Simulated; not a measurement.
A scan (energy against volume; even scaling of the relaxed cell, symmetry kept) gave these values. All values below come from PBEsol (plane waves to 420 eV, PAW, scalar-relativistic).

| Item | Value |
|---|---|
| Bulk modulus at fixed cell shape B₀ (third-order Birch-Murnaghan fit) | 313 GPa |
| Pressure derivative B₀′ (fit) | 4.6 |
| Equilibrium volume of the fit | 10.93 Å³/atom |

Question: Of these crystals, all scanned alike, which one is it?
(A) Y₅Ge₃ (space group P6_3/mcm)
(B) TiBe₁₂ (space group I4/mmm)
(C) WO₂ (rutile)
(D) Sc(AlC)₃ (space group P6_3/mmc)

Answer: C, WO₂ (rutile). The others have, for the bulk modulus at fixed cell shape: TiBe12 129 GPa, Sc(AlC)3 175 GPa, Y5Ge3 76.9 GPa

All were relaxed with their symmetry unable to fall. Sc(AlC)3 is run without spin polarisation. Spin-orbit coupling is left out. The relaxation of Sc(AlC)3 began in P6_3mc and ended in this group. The relaxation of WO2 began in P2_1/c and ended in this group. This is one of several known forms of WO2; the measured ambient cells at hand have space group No. 14. This structure of TiBe12 comes from the Materials Project and wasn't matched to a measured cell, so whether it has been observed is unchecked. This structure of Y5Ge3 comes from the Materials Project and wasn't matched to a measured cell, so whether it has been observed is unchecked. TiBe12 is run without spin polarisation. WO2 is run without spin polarisation and with no Hubbard U. Y5Ge3 is run without spin polarisation. With the shape held, the modulus is that of even scaling; a crystal free to change shape is softer.

(Under strain, the slope of the energy per volume gives the stress and its curvature an elastic modulus.)
